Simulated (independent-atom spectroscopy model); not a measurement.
## Ion backscattering of LaCeOs₄

Material: LaCeOs₄, density 15.334 g/cm³ (from a DFT-relaxed cell). Simulated ion backscattering from a thin film (Rutherford cross sections with L'Ecuyer screening, mean atomic weights, no energy loss or resonances); ideal resolution, and atoms about as light as the ion give no peak.

Input settings:

```yaml
task: "rbs"
elements: ["La", "Ce", "Os"]
counts: [1, 1, 4]
density: 15.334   # g/cm^3
ion: "He"
ion_energy: 1.5   # MeV
scattering_angle: 150   # deg
```

Conditions: 1.5 MeV ⁴He ions, scattering angle 150°.

```tsv
energy (keV)	assignment	relative intensity	kinematic factor	cross section (b/sr)
1347	La	14.1	0.8980	8.46
1348	Ce	14.6	0.8988	8.76
1387	Os	100.0	0.9245	14.9
```
